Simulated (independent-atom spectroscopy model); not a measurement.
## Ion backscattering of CeCd₂

Material: CeCd₂, density 8.191 g/cm³ (from a DFT-relaxed cell). Simulated ion backscattering from a thin film (Rutherford cross sections with L'Ecuyer screening, mean atomic weights, no energy loss or resonances); ideal resolution, and atoms about as light as the ion give no peak.

Conditions: 2 MeV ⁷Li ions, scattering angle 170°.

| energy (keV) | assignment | relative intensity | kinematic factor | cross section (b/sr) |
| --- | --- | --- | --- | --- |
| 1561 | Cd | 100.0 | 0.7803 | 6.68 |
| 1639 | Ce | 72.9 | 0.8196 | 9.74 |

Question: How do the shares of the listed intensity compare with the atomic fractions?

Answer: Cd: 57.8 % of the intensity, 66.7 % of the atoms; Ce: 42.2 % of the intensity, 33.3 % of the atoms. The Rutherford cross section grows roughly as Z².
